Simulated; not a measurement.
FeS (P4/nmm), relaxed with PBE (plane waves, PAW): a = b = 3.592 Å, c = 5.939 Å, α = β = γ = 90.00°.

| Item | Value |
|---|---|
| ΔH_f (eV/atom) | -0.52 |

Q: The same phase is relaxed and computed with r²SCAN in the same code. What are the cell and these values now?

A: a = b = 3.5627 Å, c = 5.2498 Å, α = β = γ = 90.00°.

- ΔH_f (eV/atom) = -0.31

Standing as an ambient phase not checked: FeS, P4/nmm (Fe on 2a, S on 2c). Weakly bound layers, chains or molecules computed without a dispersion correction, so cells and soft constants are ill determined: FeS, P4/nmm (Fe on 2a, S on 2c) with PBE; FeS, P4/nmm (Fe on 2a, S on 2c) with r²SCAN. All cells were relaxed under the symmetry of their starts (and spin orders); stability against distortions was not tested throughout. Rows with no word on spin ran without spin polarisation.

Potentials: the later of the program's two PAW sets.

The program is a plane-wave DFT code.

Formation energies count from the lowest solids of the elements computed at the same level, not from gases.
